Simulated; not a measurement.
AlSb (zinc blende, space group No. 216) under volume change, plane-wave PAW PBE, scaled uniformly.

| V (Å³/atom) | E − E(relaxed) (meV/atom) | P (GPa) | gap on the k-mesh (eV) |
|---|---|---|---|
| 27.441 | 44.5 | 5.73 | 1.12 |
| 28.346 | 18.6 | 3.50 | 1.19 |
| 29.250 | 4.4 | 1.60 | 1.25 |
| 30.155 | 0.0 | -0.01 | 1.24 |
| 31.060 | 4.0 | -1.37 | 1.05 |
| 31.964 | 15.1 | -2.53 | 0.84 |
| 32.869 | 32.2 | -3.51 | 0.65 |

Question: What does a third-order Birch–Murnaghan fit give for V₀, B₀ and B′?

Answer: V₀ = 30.15 Å³/atom, B₀ = 49.3 GPa, B′ = 4.5.

Space group F-43m (zinc blende). The cell was relaxed with PBE under the symmetry of its start. Scalar-relativistic: spin–orbit coupling is off unless named, which matters more the heavier the elements.

Potentials: the later of the program's two PAW sets.
